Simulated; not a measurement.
**Is this NbH3 stable against decomposition?**

All numbers below come from DFT PBE, scalar-relativistic, plane waves, PAW. All cells share a 420 eV cutoff and Γ-centred k meshes spaced about 0.3 Å⁻¹ or finer (0.25 for metals, 2π included). No spin polarisation.

The zero of energy is the elements' standard structures at the same level (H₂ as a molecule); no fitted shifts are applied.

These are static total energies at zero pressure. With hydrogen, zero-point motion can shift formation energies by some tens of meV/atom.

The competitors are the elements and 2 reference phases of this chemical system (from databases or known types: NbH, NbH2), relaxed at the same level; other known phases may be missing.

The candidate was reached from: a relaxed cell, shaken at random and relaxed again.

```xyz
8
Lattice="4.9612 0.0000 0.0000 -2.4806 4.2965 0.0000 0.0000 0.0000 2.9219" Properties=species:S:1:pos:R:3 pbc="T T T"
Nb    2.4806    1.4322    2.1914
Nb    0.0000    2.8644    0.7305
H     3.8166    1.2528    0.7305
H     1.9680    2.6789    0.7305
H     1.6572    0.3649    0.7305
H    -1.3360    3.0438    2.1914
H     0.5126    1.6176    2.1914
H     0.8234    3.9317    2.1914
```

Question: Where does it stand against these competitors?

Answer: Not stable. Its formation energy is -0.086 eV/atom. The lowest competing mixture at this composition is this:

```csv
phase,space group,source,share of atoms,ΔE_f (eV/atom)
H₂ gas,-,element,0.2500,0.000
NbH2,Fm-3m (No. 225),COD,0.7500,-0.245
```

The mixture lies at -0.184 eV/atom, and the candidate lies 98 meV/atom above it. The candidate matches no cell in the subsets of the Crystallography Open Database and the Materials Project at hand. At finite temperature the entropy of the gas favours decomposition further.
